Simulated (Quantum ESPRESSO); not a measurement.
Field gradients of Cs2S from PBE PAW (JTH datasets; density from pw.x of a modified build of Quantum ESPRESSO, gradients reconstructed from it by a script), 20 Ha, k-mesh 5×5×3 through Γ:

```yaml
crystal:
  lattice:
    - [5.84718, 0.00000, 0.00000]
    - [-2.92359, 5.06381, 0.00000]
    - [0.00000, 0.00000, 8.22350]
  atoms:
    - { symbol: Cs, position: [0.00000, 0.00000, 0.50000] }
    - { symbol: Cs, position: [0.00000, 0.00000, 0.00000] }
    - { symbol: Cs, position: [0.66667, 0.33333, 0.25000] }
    - { symbol: Cs, position: [0.33333, 0.66667, 0.75000] }
    - { symbol: S, position: [0.33333, 0.66667, 0.25000] }
    - { symbol: S, position: [0.66667, 0.33333, 0.75000] }
```
The geometry is a computed Materials Project entry, not a measured one. It is Cs2S in P6₃/mmc; whether this form has been observed was not checked. Stability against distortions was not tested.

Vzz is the sum of three terms, each taken along its main axis: the smooth valence density, the ions (nucleus and frozen core) with the augmentation charges of all other spheres, and the all-electron minus smooth density in the atom's own sphere. The split hangs on the datasets.  Cores are frozen. Against all-electron runs on small test molecules, this scheme's |Vzz| missed by −3 % on S. Cs had no test against all-electron runs. Spin–orbit coupling is left out, a limit on Cs.

```tsv
site	smooth valence density	ions and other spheres	own sphere	Vzz (a.u.)
Cs1 (atoms 1, 2)	-0.012	0.015	(withheld)	(withheld)
Cs2 (atoms 3, 4)	0.039	-0.039	(withheld)	(withheld)
S (atoms 5, 6)	0.064	-0.051	(withheld)	(withheld)
```

Question: What belongs in the gaps?

Answer: 
- Cs1 (atoms 1, 2), own sphere: 0.647
- Cs1 (atoms 1, 2), Vzz (a.u.): 0.649
- Cs2 (atoms 3, 4), own sphere: 0.609
- Cs2 (atoms 3, 4), Vzz (a.u.): 0.610
- S (atoms 5, 6), own sphere: 0.136
- S (atoms 5, 6), Vzz (a.u.): 0.150
